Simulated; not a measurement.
Hf2Si:
```
CELL_PARAMETERS angstrom
     -3.29148     3.29148     2.59683
      3.29148    -3.29148     2.59683
      3.29148     3.29148    -2.59683
ATOMIC_POSITIONS crystal
  Hf 0.34311 0.15689 0.50000
  Hf 0.65689 0.84311 0.50000
  Hf 0.15689 0.65689 0.81379
  Hf 0.84311 0.34311 0.18621
  Si 0.25000 0.25000 0.00000
  Si 0.75000 0.75000 0.00000
```

Relaxed with DFT-PBE with PAW potentials. Indices refer to the conventional cell of I4/mcm, a = b = 6.5830 Å, c = 5.1937 Å, α = β = γ = 90.00°.

Task: Simulate the powder diffraction pattern (neutron, λ = 1.5401 Å; lines above 1 %) up to 2θ = 90°.

Result: Simulated powder pattern, neutron, λ = 1.5401 Å (kinematic, ideal powder, no thermal factors, coherent scattering alone; the 30 strongest lines at most, above 1 %, up to 2θ = 90°):

| 2θ (°) | d (Å) | I/Imax (%) | hkl |
|---|---|---|---|
| 27.06 | 3.291 | 1.0 | (200) |
| 34.50 | 2.597 | 12 | (002) |
| 35.00 | 2.561 | 100 | (211) |
| 38.64 | 2.327 | 6.3 | (220) |
| 39.70 | 2.268 | 22 | (112) |
| 43.42 | 2.082 | 38 | (310) |
| 44.38 | 2.039 | 24 | (202) |
| 53.11 | 1.722 | 2.3 | (321) |
| 55.80 | 1.646 | 3.4 | (400) |
| 56.60 | 1.624 | 5.5 | (312) |
| 59.51 | 1.552 | 8.3 | (330) |
| 60.61 | 1.526 | 24 | (411) |
| 62.13 | 1.492 | 38 | (213) |
| 63.09 | 1.472 | 9.2 | (420) |
| 67.28 | 1.390 | 27 | (402) |
| 70.64 | 1.332 | 41 | (332) |
| 72.75 | 1.298 | 10 | (004) |
| 75.61 | 1.256 | 1.4 | (323) |
| 80.65 | 1.190 | 37 | (521) |
| 82.01 | 1.174 | 16 | (413) |
| 82.86 | 1.164 | 6.3 | (440) |
| 83.54 | 1.156 | 6.7 | (512) |
| 85.55 | 1.134 | 3.8 | (224) |
| 86.01 | 1.129 | 5.0 | (530) |
| 88.69 | 1.102 | 28 | (314) |
| 89.15 | 1.097 | 15 | (600) |

The workflow started from a Materials Project entry (that database holds measured and hypothetical structures alike); the Crystallography Open Database copy checked does not list it. Whether it is the stable phase at ambient conditions was not checked. The PBE relaxation kept the symmetry of its start; its stability against distortions is not shown here. The run is not spin-polarised. Scalar-relativistic: spin–orbit coupling is off unless named, which matters more the heavier the elements.

Potentials: the earlier of the program's two PAW sets.
